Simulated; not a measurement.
An input:

Input:
```yaml
crystal:
  lattice:
    - [3.4289512206, 0.0, 0.0]
    - [0.0, 3.4289512206, 0.0]
    - [0.0, 0.0, 26.0]
  periodic: [true, true, false]
  atoms:
    - { symbol: C, position: [0.8009707831, 0.5, 0.5] }
    - { symbol: C, position: [0.1990292169, 0.5, 0.5] }
    - { symbol: C, position: [0.5, 0.8009707831, 0.5] }
    - { symbol: C, position: [0.5, 0.1990292169, 0.5] }
kpoints:
  mp_grid: { grid: [18, 18, 1] }
hamiltonian:
  xc: r2scan
  dispersion: d4
  pseudopotentials: { kind: paw }
scf:
  occupations: { method: gaussian, width: 0.05 }
relax:
  f_tol: 0.002
  max_steps: 80
  cell: { stress_2d_tol: 0.01 }
output:
  eigenvalues: true
```

Question: How many symmetry operations and irreducible k-points will the run report?

Answer: 16 operations, 55 of 324 k-points.

Question: With a cutoff of 500 eV, how many plane waves at Γ?

Answer: 7751.

It took roughly 90 core-seconds on shared server cores.

Space group P4/mmm. The layer was typed in or built on a layer type; whether it exists free-standing was not checked. It is flat by the symmetry kept. The r²SCAN+D4 relaxation kept the symmetry of its start; whether a distortion lowers the energy is not shown.

Potentials: the later of the program's two PAW sets.

The program is a plane-wave DFT code.
